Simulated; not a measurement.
Cr₂CF₂:
```
CELL_PARAMETERS angstrom
      3.03911     0.00000     0.00000
     -1.51956     2.63195     0.00000
      0.00000     0.00000    35.00000
ATOMIC_POSITIONS crystal
  F  0.33333 0.66667 0.43682
  Cr 0.66667 0.33333 0.47124
  C  0.00000 0.00000 0.50000
  Cr 0.33333 0.66667 0.52876
  F  0.66667 0.33333 0.56318
```
The run is spin-polarised; directions of the spins, atom by atom: 0 ↓ 0 ↑ 0.
Free-standing layer in the xy plane with vacuum along z and no interaction between images.

In-plane strain on the PBE-relaxed layer, atoms relaxed; PBE in a plane-wave PAW code. Band edges on the k-mesh, from the upper vacuum level. Strained cells keep their symmetry and size, so buckling under compression is not allowed; words on stability below refer to the unstrained layer.

```json
[
 {"strain x / y (%)": "-4 / -4", "ΔE (meV/atom)": "41.6", "tension xx (N/m)": "-11.20", "tension yy (N/m)": "-11.20", "thickness (Å)": "4.58", "VBM (eV)": "-6.04", "CBM (eV)": "-5.26"},
 {"strain x / y (%)": "-2 / -2", "ΔE (meV/atom)": "[?]", "tension xx (N/m)": "[?]", "tension yy (N/m)": "[?]", "thickness (Å)": "[?]", "VBM (eV)": "[?]", "CBM (eV)": "[?]"},
 {"strain x / y (%)": "-1 / 0", "ΔE (meV/atom)": "[?]", "tension xx (N/m)": "[?]", "tension yy (N/m)": "[?]", "thickness (Å)": "[?]", "VBM (eV)": "[?]", "CBM (eV)": "[?]"},
 {"strain x / y (%)": "0 / 0", "ΔE (meV/atom)": "0.0", "tension xx (N/m)": "0.00", "tension yy (N/m)": "0.00", "thickness (Å)": "4.42", "VBM (eV)": "-6.24", "CBM (eV)": "-5.07"},
 {"strain x / y (%)": "1 / 0", "ΔE (meV/atom)": "0.9", "tension xx (N/m)": "1.82", "tension yy (N/m)": "0.54", "thickness (Å)": "4.40", "VBM (eV)": "-6.25", "CBM (eV)": "-5.06"},
 {"strain x / y (%)": "2 / 2", "ΔE (meV/atom)": "9.3", "tension xx (N/m)": "4.49", "tension yy (N/m)": "4.49", "thickness (Å)": "4.35", "VBM (eV)": "-6.24", "CBM (eV)": "-5.00"},
 {"strain x / y (%)": "4 / 4", "ΔE (meV/atom)": "35.9", "tension xx (N/m)": "8.28", "tension yy (N/m)": "8.28", "thickness (Å)": "4.29", "VBM (eV)": "-6.17", "CBM (eV)": "-4.99"}
]
```

Q: What belongs in the gaps?

A: 
- -1 / 0, ΔE (meV/atom): 0.9
- -1 / 0, tension xx (N/m): -1.91
- -1 / 0, tension yy (N/m): -0.57
- -1 / 0, thickness (Å): 4.44
- -1 / 0, VBM (eV): -6.20
- -1 / 0, CBM (eV): -5.11
- -2 / -2, ΔE (meV/atom): 10.1
- -2 / -2, tension xx (N/m): -5.23
- -2 / -2, tension yy (N/m): -5.23
- -2 / -2, thickness (Å): 4.50
- -2 / -2, VBM (eV): -6.14
- -2 / -2, CBM (eV): -5.16

Space group P-3m1 (M2XT2 MXene (fcc sites)-type). The layer was typed in or built on a layer type; whether it exists free-standing was not checked. The PBE relaxation kept the symmetry of its start, as lowered by the spin order; its stability against distortions is not shown here. Spin order of the final state: antiferromagnetic, chosen from 4 collinear starts compared on coarse meshes (ties went to the first, and starts can fall back to one state), not a proven ground state. No Hubbard U is applied.

Potentials: the later of the program's two PAW sets.
